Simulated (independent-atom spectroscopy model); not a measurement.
Simulated for a thin foil from relativistic binary-encounter-Bethe cross sections with tabulated yields, Coster-Kronig feeding and branching; no absorption or detector response. Only a fixed set of main lines is modelled (Kα, Kβ; from Sc Lℓ, Lη, Lα, Lβ1-4,6,15, Lγ1-3; from Gd Mα and Mβ, which are rough), and Siegbahn partners within 80 eV are merged at their weighted mean. Lines under 0.5 % are left out. Conditions: 300 keV beam, spectrum up to 20 keV.

Problem. Every element of the compound shows at least one peak. Which elements are present, and in what ratio?

```
energy (keV)  relative intensity
       2.307                56.8
       2.347               100.0
       2.444                51.8
       2.464                 3.5
       9.184                 3.5
      10.450                 6.7
      10.551                58.9
      11.349                0.62
      12.142                0.85
      12.307                 3.0
      12.614                22.9
      12.620                12.6
      12.794                 3.2
      14.765                 4.7
      15.097                0.77
      15.216                0.91
```

In this model the signal per atom, relative to the largest, is 0.568 for the peak at 2.307, 1.00 for the peak at 2.347.

Solution. PbS. Assignments: 2.307 S Kα1,2, 2.347 Pb Mα1,2, 2.444 Pb Mβ, 2.464 S Kβ1,3, 9.184 Pb Lℓ, 10.450 Pb Lα2, 10.551 Pb Lα1, 11.349 Pb Lη, 12.142 Pb Lβ6, 12.307 Pb Lβ4, 12.614 Pb Lβ1, 12.620 Pb Lβ2,15, 12.794 Pb Lβ3, 14.765 Pb Lγ1, 15.097 Pb Lγ2, 15.216 Pb Lγ3. Intensity over signal per atom gives S 56.8/0.568 ≈ 100, Pb 100.0/1.00 ≈ 100, in the ratio 1 : 1.
